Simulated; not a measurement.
Tl:
```
CELL_PARAMETERS angstrom
      1.72384     0.99526     8.30468
     -1.72384     0.99526     8.30468
      0.00000    -1.99052     8.30468
ATOMIC_POSITIONS crystal
  Tl 0.00000 0.00000 0.00000
  Tl 0.22138 0.22138 0.22138
  Tl 0.77862 0.77862 0.77862
```

Relaxed with PBEsol. Special points in fractions of this cell's reciprocal vectors: Γ (0.000, 0.000, 0.000); T (0.500, 0.500, 0.500); H2 (0.824, 0.176, 0.500); H0 (0.500, -0.176, 0.176); L (0.500, 0.000, 0.000); S0 (0.338, -0.338, 0.000); S2 (0.662, 0.000, 0.338); F (0.500, 0.000, 0.500).

### Question
List the band energies nearest the Fermi level at these points for the unnamed program at the PBEsol level (PAW).

### Answer
In eV from the Fermi level; about four levels below and three above (degenerate sets whole), none deeper than 8.9 eV; points with the same levels are listed once.

```tsv
k	below	above
Γ	-7.60 -7.49	0.62 0.68 8.46 8.46
T	-5.17 -2.92	6.02 6.18 8.01 8.01
H2	-4.27 -1.24 -0.63 -0.32	0.96 0.98 1.99
L	-4.29 -2.50 -1.21 -0.93	3.41 4.19 4.62
S0	-4.43 -4.20 -1.13 -0.94	0.17 0.19 1.48
F	-4.33 -2.68 -0.98 -0.28	2.16 3.87 3.95
```

Space group R-3m (9R (Sm type)). The workflow started from a Materials Project entry (that database holds measured and hypothetical structures alike); the Crystallography Open Database copy checked does not list it. It is not the phase usual at ambient conditions (space group No. 194). The PBEsol relaxation kept the symmetry of its start; whether a distortion lowers the energy is not shown. Scalar-relativistic: spin–orbit coupling is off unless named, which matters more the heavier the elements.

Potentials: the later of the program's two PAW sets.
